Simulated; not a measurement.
**Computed properties of GaSe**

GaSe:
```yaml
crystal:
  lattice:
    - [1.85732, 1.07232, 7.81687]
    - [-1.85732, 1.07232, 7.81687]
    - [0.00000, -2.14465, 7.81687]
  atoms:
    - { symbol: Ga, position: [0.05144, 0.05144, 0.05144] }
    - { symbol: Ga, position: [0.94893, 0.94893, 0.94893] }
    - { symbol: Se, position: [0.76755, 0.76755, 0.76755] }
    - { symbol: Se, position: [0.56606, 0.56606, 0.56606] }
```

Space group R3m (No. 160); conventional cell a = b = 3.7146 Å, c = 23.4506 Å, α = β = 90.00°, γ = 120.00°.

Method: DFT-LDA with PAW potentials. Geometry: relaxed at this level of theory. Other levels are named where they apply.

**Cell and energy**

| Quantity | Result |
|---|---|
| Volume per atom | 23.35 Å³ |
| Density | 5.29 g/cm³ |
| Formation energy from the elements (no fitted shifts) | -0.55 eV/atom |

**Electronic structure**

| Item | Result |
|---|---|
| Band gap | 0.78 eV (direct) |
| Valence-band maximum | at T |
| Conduction-band minimum | at T |
| Electron effective mass | 0.083, 0.11, 0.11 mₑ (principal values) |
| Electron effective mass with spin–orbit coupling | 0.082, 0.11, 0.11 mₑ (principal values) |
| Hole effective mass | 0.070, 1.4, 1.4 mₑ (principal values) |
| HSE06 gap on the LDA cell | 1.73 eV |
| Gap with spin–orbit coupling | 0.75 eV |

**Dielectric response**

| Quantity | Result |
|---|---|
| Electronic dielectric constant ε∞ (DFPT) | 8.68 (xx = yy), 7.56 (zz) |
| Born charges (a third of the trace) | Ga +1.75 to +1.77, Se -1.78 to -1.74 e |

**Charges**

| Property | Value |
|---|---|
| Bader charges | Ga +0.62, Se -0.62 e |

The first step of the workflow began from a Materials Project structure, measured or hypothetical; the Crystallography Open Database copy checked does not list it. It is not the phase usual at ambient conditions (space group No. 194). The cell was relaxed with LDA under the symmetry of its start; whether a distortion lowers the energy is not shown. A crystal of weakly bound layers computed without a dispersion correction: the cell and the soft elastic constants depend strongly on that. The references are the lowest solids computed at this level, not always the standard phases. Spin–orbit coupling is left out wherever it is not named.

Potentials: the later of the program's two PAW sets.
